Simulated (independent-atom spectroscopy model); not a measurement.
**Angle-resolved photoemission from 3.3 nm InSb on SiC**

Model calculation of the angle-resolved photoelectron peak ratio of a uniform film on a substrate, with effective attenuation lengths from TPP-2M inelastic mean free paths (nominal band gaps) corrected for elastic scattering by the single-scattering albedo, Dirac-Hartree-Slater cross sections, magic-angle geometry in the dipole approximation. Angles are from the surface normal. Film InSb (5.71 g/cm³) on SiC (3.21 g/cm³), photon energy 1253.6 eV, peaks Sb 3d5/2 (film) and C 1s (substrate).

Attenuation lengths: 1.53 nm for the film peak in the film, 1.94 nm for the substrate peak in the film and 1.93 nm in the substrate.

The ratio is R = R∞·[1 − exp(−d/(L_f cos θ))]/exp(−d/(L_s cos θ)), with L_f and L_s the first two lengths and R∞ = 3.813 the ratio of the bulk signals, which holds the third.

```csv
emission angle (°),film/substrate ratio
0,18.5
10,19.1
20,21.0
30,25.0
40,33.2
45,40.5
50,52.2
55,72.7
```
